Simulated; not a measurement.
hypothetical Au (diamond)

```
Au
1.0
    0.00000     3.08086     3.08086
    3.08086     0.00000     3.08086
    3.08086     3.08086     0.00000
Au
2
Direct
  0.75000   0.75000   0.75000
  0.50000   0.50000   0.50000
```

Method: PBE (plane waves to 420 eV, PAW, scalar-relativistic). Harmonic phonons by density-functional perturbation theory on a 14×14×14 k mesh, in cm⁻¹ and rounded to 5; i marks imaginary ones, q is in fractions of the reciprocal vectors of the cell shown, and the three acoustic modes at Γ are left out. The program warned that its band solver left a few bands short of their tolerance. Au was placed on the diamond prototype; in this space group it isn't among the measured cells at hand, so it is a hypothetical phase, unless it forms under other conditions; the measured ambient cells at hand have space group No. 225. Au was relaxed with its symmetry unable to fall. Spin-orbit coupling is left out, though Au is heavy.

**Question.** Is the structure dynamically stable at Γ, L = (0.5, 0.0, 0.0), X = (0.5, 0.5, 0.0)?

**Answer.** Unstable at this level: the lowest mode is 30i cm⁻¹ at X = (0.5, 0.5, 0.0).

**Question.** List the wavenumbers at Γ, L = (0.5, 0.0, 0.0), X = (0.5, 0.5, 0.0), with degeneracies.

**Answer.** 
```
q                             wavenumbers (cm⁻¹)
-------------------  ---------------------------
Γ                                       115 (×3)
L = (0.5, 0.0, 0.0)  25i (×2), 55, 120, 125 (×2)
X = (0.5, 0.5, 0.0)  30i (×2), 95 (×2), 135 (×2)
```
